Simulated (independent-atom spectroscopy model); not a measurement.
Simulated for a thin specimen: atoms × partial cross section (first Born approximation, Dirac-Hartree-Slater continuum), single scattering, no white lines or giant resonances. Listed are K, p, d and f edges from 35 to 3200 eV; where a pair is split by more than 0.35 of the window only the lower edge is given, and overlap of windows is ignored. Conditions: 80 keV beam, collection semi-angle 50 mrad, window 100 eV.

Q: Which composition gives this spectrum?

| edge (eV) | relative intensity |
| --- | --- |
| 96 | 100.0 |
| 346 | 21.9 |
| 528 | 37.6 |
| 766 | 3.0 |

In this model the signal per atom, relative to the largest, is 1.00 for the peak at 96, 0.438 for the peak at 346.

A. Ca₅Sb₃
B. Ca₂Sb
C. Ca₂Sb₃
D. CaSb₂

A: D. Assignments: 96 Sb N2,3, 346 Ca L2,3, 528 Sb M4,5, 766 Sb M3. Intensity over signal per atom gives Sb 100.0/1.00 ≈ 100, Ca 21.9/0.438 ≈ 50, in the ratio 2 : 1.
